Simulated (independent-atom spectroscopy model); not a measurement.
## Zr₃AlN: microprobe k-ratios

Material: Zr₃AlN, density 5.971 g/cm³ (from a DFT-relaxed cell). k-ratios are calculated against notional pure-element standards by Monte Carlo with 8000 tracks; absorption is included, secondary fluorescence is not, and H to Be give no line. Absorption of lines under 1 keV comes from tables that are poor there, so their k-ratios are uncertain by tens of per cent; lines near an edge of the matrix are ill-defined too.

Input settings:

```yaml
task: "epma"
elements: ["Zr", "Al", "N"]
counts: [3, 1, 1]
density: 5.971   # g/cm^3
beam_energy: 10.0   # keV
take_off_angle: 52.5   # deg
```

Beam 10 keV at normal incidence, take-off angle 52.5°.

```csv
line,mass share (%),k-ratio,k / mass fraction,escaping fraction,mean depth (nm)
Zr Lα,87.0,0.827,0.95,0.91,140
Al Kα,8.6,0.0903,1.05,0.85,150
N Kα,4.5,0.0151,0.34,0.20,160
```

Run: 0.58 s of CPU time on 1 thread of Intel(R) Xeon(R) Processor @ 2.60GHz (shared host), peak memory 0.87 GiB. The time includes the standards where they had not yet been cached.
